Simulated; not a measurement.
According to DFT-PBEsol with PAW potentials, Bi$_{2}$TeO$_{2}$ in the tetragonal phase (I4/mmm; Bi on 4e, O on 4d, Te on 2a) relaxes to a = 3.967 Å, c = 12.627 Å. O has 4 nearest neighbours from 2.33 Å (tetrahedral); Te has 8 nearest neighbours from 3.40 Å (cubic). Against the elements it lies at -0.92 eV/atom, with no fitted shifts.

Electronic character: no gap, with almost no states at the Fermi level (zero-gap or semimetallic).

An equation-of-state fit gives a bulk modulus of 78.0 GPa.

The start of the workflow was typed in or built on a structure type; neither database checked (COD, Materials Project) lists it. Whether it is the stable phase at ambient conditions was not checked. Symmetry was held in the PBEsol relaxation; whether a distortion lowers the energy is not shown. A small band overlap can be real or an error of a semilocal functional. The references are the lowest solids computed at this level, not always the standard phases (solids in place of the gases). Scalar-relativistic: spin–orbit coupling is off unless named, which matters more the heavier the elements.

Potentials: the earlier of the program's two PAW sets. The files were generated under PBE; for other functionals the program regenerates the frozen cores, and for LDA and PBEsol the local potential too.
